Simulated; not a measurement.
Ga₂PN:
```xyz
4
Lattice="3.5031 0.0000 0.0000 -1.7515 3.0337 0.0000 0.0000 0.0000 5.8436" Properties=species:S:1:pos:R:3 pbc="T T T"
Ga     0.0000     0.0000     2.7256
Ga     1.7515     1.0112     0.2320
P      0.0000     0.0000     5.0818
N      1.7515     1.0112     2.1870
```

Relaxed with PBEsol (plane waves, PAW). Indices refer to the conventional cell of P3m1, a = 3.5031 Å, b = 3.5031 Å, c = 5.8436 Å, α = 90.00°, β = 90.00°, γ = 120.00°.

Task: Simulate the powder diffraction pattern (Cu Kα, λ = 1.54184 Å; lines above 1 %) up to 2θ = 90°.

Result: Simulated powder pattern, Cu Kα, λ = 1.54184 Å (kinematic, ideal powder, no thermal factors, no anomalous dispersion; the 30 strongest lines at most, above 1 %, up to 2θ = 90°):

```
2θ (°)  d (Å)  I/Imax (%)                    hkl
------  -----  ----------  ---------------------
15.16   5.844         5.7                 (0001)
29.44   3.034          63             (1 0 -1 0)
30.60   2.922          36                 (0002)
33.28   2.693         100  (0 1 -1 1)+(1 0 -1 1)
42.98   2.104          45  (1 0 -1 2)+(0 1 -1 2)
46.63   1.948         4.5                 (0003)
52.23   1.752          46             (1 1 -2 0)
54.71   1.678         1.2             (1 1 -2 1)
56.11   1.639          38  (0 1 -1 3)+(1 0 -1 3)
61.09   1.517         7.2             (2 0 -2 0)
61.75   1.502          28             (1 1 -2 2)
63.35   1.468          15  (2 0 -2 1)+(0 2 -2 1)
69.87   1.346          10  (0 2 -2 2)+(2 0 -2 2)
71.70   1.316         9.8  (1 0 -1 4)+(0 1 -1 4)
72.59   1.302         6.5             (1 1 -2 3)
80.20   1.197          12  (2 0 -2 3)+(0 2 -2 3)
82.54   1.169         2.5                 (0005)
84.49   1.147         5.5             (2 1 -3 0)
86.49   1.125          12  (1 2 -3 1)+(2 1 -3 1)
86.81   1.122         1.4             (1 1 -2 4)
89.96   1.091         6.2  (0 1 -1 5)+(1 0 -1 5)
```

The start of the workflow was typed in or built on a structure type; neither database checked (COD, Materials Project) lists it. Its standing as an ambient phase is unchecked. The PBEsol relaxation kept the symmetry of its start; its stability against distortions is not shown here.

Potentials: the earlier of the program's two PAW sets. The files were generated under PBE; for other functionals the program regenerates the frozen cores, and for LDA and PBEsol the local potential too.
